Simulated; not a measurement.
Formation energies at 0 K from r²SCAN in a plane-wave PAW code, against the elements in the same set-up, with no fitted corrections:

```csv
phase,ΔH_f (eV/atom)
"FeNi, L1₀ or tetragonal B2",-0.105
"Fe3Ni, Cu3Au type",0.019
"FeNi3, Cu3Au type",-0.131
```

**Question.** Is FeNi3, Cu3Au type stable against these phases and the elements?

**Answer.** The lowest competing mixture is 0.50 FeNi + 0.50 Ni (fractions of atoms) at -0.052 eV/atom, so it lies 78 meV/atom below it and is stable within this set. The full set behind this holds at least three quarters of the ordered compounds of these elements in the selection from the Crystallography Open Database that was checked; others could change the result.

Spin orders computed, not proven ground states: FeNi3, Cu3Au type ferromagnetic; FeNi, L1₀ or tetragonal B2 ferromagnetic; Fe3Ni, Cu3Au type ferromagnetic. Standing as an ambient phase not checked: FeNi, L1₀ or tetragonal B2; Fe3Ni, Cu3Au type. All cells were relaxed under the symmetry of their starts (and spin orders); stability against distortions was not tested throughout.

Potentials: the later of the program's two PAW sets.

Formation energies count from the lowest solids of the elements computed at the same level, not from gases.
